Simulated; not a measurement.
Input file for the program:

Input:
```yaml
crystal:
  lattice:
    - [0.0, 3.5323505838, 3.5323505838]
    - [3.5323505838, 0.0, 3.5323505838]
    - [3.5323505838, 3.5323505838, 0.0]
  atoms:
    - { symbol: Ba, position: [0.0, 0.0, 0.0] }
    - { symbol: Te, position: [0.5, 0.5, 0.5] }
kpoints:
  mp_grid: { grid: [7, 7, 7] }
  band_path:
    path:
      - [[0.0, 0.0, 0.0], [0.5, 0.0, 0.5], [0.625, 0.25, 0.625]]  # Γ-X-U
      - [[0.375, 0.375, 0.75], [0.0, 0.0, 0.0], [0.5, 0.5, 0.5], [0.5, 0.25, 0.75], [0.5, 0.0, 0.5]]  # K-Γ-L-W-X
      - [VBM, CBM]
    npoints: 18
basis: { xc_grid: 2 }
hamiltonian:
  xc: pbe
  pseudopotentials: { kind: paw }
scf:
  n_extra_bands: 8
  convergence: { dr2_threshold: 0.0000000001 }
  occupations: { method: fixed }
checkpoint: { write: static.run }
output:
  forces: true
  stress: true
  eigenvalues: true
  cutoff_correction: 700 eV
  dos:
    e_range: [-15.0, 12.0]
    de: 0.05
    nscf_kmesh: { grid: [10, 10, 10] }
    projected: { site_lists: { cell: [Ba, Te] } }
```

Output (shortened):

```
Pseudopotential: Ba, paw, valence charge 10
Pseudopotential: Te, paw, valence charge 16
Functional definition: PBE
Crystal: 2 atoms, lattice volume = 88.150 Å³
Basis set: ecut = 420 eV, 1759 PW (Γ), exchange–correlation on 72×72×72 points (8 copies of the dense FFT grid, shifted against one another)
Bands: 21, of which v1, the nominal top of the filled ones, is band 13 counted from 1 (12 counted from 0)
Symmetry: 48 space group operations
Space group: Fm-3m (ITA 225), of the structure as read, at distance tolerance 4.5e-5 Å
k-points: 20 of 343
SCF iter   1: F=—  HF=-12933.138483 eV  |F-HF|=—  |Δ(HF+E_count)|=         —  Δρ=6.42e-4  dr2=9.30e-4  ethr=1.77e-3  ⟨swp⟩=5.8  Hψ=1911  notcnv=0  defer=112
preconditioner: auto → none
SCF iter   2: F=—  HF=-12933.137924 eV  |F-HF|=—  |Δ(HF+E_count)|=   5.59e-4  Δρ=2.11e-4  dr2=5.00e-5  ethr=3.58e-6  ⟨swp⟩=3.1  Hψ=928  notcnv=0  defer=117
SCF iter   3: F=—  HF=-12933.137973 eV  |F-HF|=—  |Δ(HF+E_count)|=   4.92e-5  Δρ=8.05e-5  dr2=5.54e-6  ethr=1.92e-7  ⟨swp⟩=2.1  Hψ=483  notcnv=0  defer=114
SCF iter   4: F=—  HF=-12933.137988 eV  |F-HF|=—  |Δ(HF+E_count)|=   1.43e-5  Δρ=4.98e-5  dr2=6.42e-6  ethr=2.13e-8  ⟨swp⟩=2.0  Hψ=630  notcnv=0  defer=88
SCF iter   5: F=—  HF=-12933.137987 eV  |F-HF|=—  |Δ(HF+E_count)|=   8.25e-7  Δρ=2.72e-5  dr2=1.98e-6  ethr=2.13e-8  ⟨swp⟩=2.0  Hψ=425  notcnv=0  defer=74
SCF iter   6: F=—  HF=-12933.137982 eV  |F-HF|=—  |Δ(HF+E_count)|=   4.48e-6  Δρ=8.76e-6  dr2=2.06e-7  ethr=7.62e-9  ⟨swp⟩=2.0  Hψ=436  notcnv=0  defer=63
SCF iter   7: F=—  HF=-12933.137982 eV  |F-HF|=—  |Δ(HF+E_count)|=   7.03e-8  Δρ=1.31e-6  dr2=4.67e-9  ethr=7.91e-10  ⟨swp⟩=2.0  Hψ=458  notcnv=0  defer=63
SCF iter   8: F=-12933.137982 eV  HF=-12933.137982 eV  |F-HF|=6.00e-11  |Δ(HF+E_count)|=   1.52e-9  Δρ=1.58e-7  dr2=6.14e-11  ethr=1.00e-12  ⟨swp⟩=14.6  Hψ=4075  notcnv=0
SCF 1 converged in 8 iterations: F = -12933.137982 eV  dr2 = 6.14e-11
NSCF: frozen V_eff on 16 k-points
NSCF: frozen V_eff on 16 k-points
NSCF: frozen V_eff on 16 k-points
NSCF: frozen V_eff on 5 k-points
NSCF: frozen V_eff on 5 k-points
NSCF: frozen V_eff on 5 k-points
NSCF: frozen V_eff on 5 k-points
NSCF: frozen V_eff on 5 k-points
NSCF: frozen V_eff on 3 k-points
NSCF: frozen V_eff on 129 k-points
NSCF: frozen V_eff on 47 k-points
SCF converged after 8 iterations
Free energy (F): -12933.137982 eV
Harris-Foulkes:  -12933.137982 eV  (|F-HF|=6.00e-11)
Internal energy: -12933.137982 eV  (E = F + TS)
E sigma→0 (E₀):  -12933.137982 eV
Estimated correction to a cutoff of 700 eV: -0.000908 eV
Fermi energy:    6.109018 eV
--- Per-component energies (eV) ---
  E_band       = -341.141318
  E_kinetic    = 349.012914
  E_local      = -1877.495219  (includes V_loc(G=0)·N_el)
  E_nonlocal   = -252.981276
  E_hartree    = 1048.892949
  E_xc         = -292.978662
  E_vxc        = -240.557514  (∫ρ·V_xc dr)
  E_paw        = -9888.775316  (= ΣΔE_a)
  E_vpaw       = -416.906311  (= ΣTr[D̂ρ^β])
  E_aug_tail   = -0.000183  (compensation charges beyond the density's cutoff)
  E_ewald      = -2018.813189
  E_smearing   =  0.000000  (= −TS)
  E_closure    = 0.000000  (closes the sum)
  Σ components = -12933.137982   (vs F -12933.137982, Δ=0.00e0)
  [band-id]    e_kinetic+e_local+e_nonlocal+2·e_hartree+e_vxc+e_vpaw+e_augmentation_tail = -341.141692   (vs E_band -341.141318, Δ=-3.74e-4)
--- Forces (eV/Å), atoms counted from 1 ---
  atom   1  Ba     0.00000000     0.00000000     0.00000000
  atom   2  Te     0.00000000     0.00000000     0.00000000
  max |Σ_I F_I| component: 0.0 eV/Å
--- Stress (GPa, compression-positive) ---
       -0.001856       0.000000       0.000000
        0.000000      -0.001856       0.000000
        0.000000       0.000000      -0.001856
  P = ⅓ Tr σ = -0.0019 GPa (-0.019 kbar)
--- Band table (eV; the first three rows and the last of 20) ---
  k-point 0: bands = ["-28.7650", "-28.7650", "-28.7566", "-28.7566", "-28.7566", "-20.8762", "-6.0237", "-6.0237", "-6.0237", "-3.3225", "6.1090", "6.1090", "6.1090", "8.9800", "9.1300", "9.1300", "9.1300", "9.7184", "9.7184", "12.4016", "14.7700"]
  k-point 1: bands = ["-28.7650", "-28.7650", "-28.7566", "-28.7566", "-28.7566", "-20.8741", "-6.1040", "-6.0257", "-6.0257", "-3.1924", "5.5172", "5.8508", "5.8508", "9.1186", "9.3646", "9.3646", "9.8049", "10.2354", "10.2354", "12.8892", "14.6367"]
  k-point 2: bands = ["-28.7650", "-28.7650", "-28.7566", "-28.7565", "-28.7565", "-20.8693", "-6.2648", "-6.0299", "-6.0299", "-2.9128", "4.6282", "5.4091", "5.4091", "9.3526", "9.9866", "9.9866", "11.1596", "11.4582", "11.4582", "13.5623", "14.0084"]
  k-point 19: bands = ["-28.7651", "-28.7649", "-28.7565", "-28.7565", "-28.7564", "-20.8610", "-6.2048", "-6.1621", "-6.0974", "-2.9291", "4.8381", "5.1886", "5.2907", "9.3030", "10.0838", "11.0674", "11.3430", "11.6706", "13.3650", "13.5910", "13.8791"]
```

Cost: around 9 core-seconds (rough) on shared cores.

The PBE relaxation kept the symmetry of its start. Spin–orbit coupling is left out wherever it is not named.

Potentials: the later of the program's two PAW sets.

The program is a plane-wave DFT code.
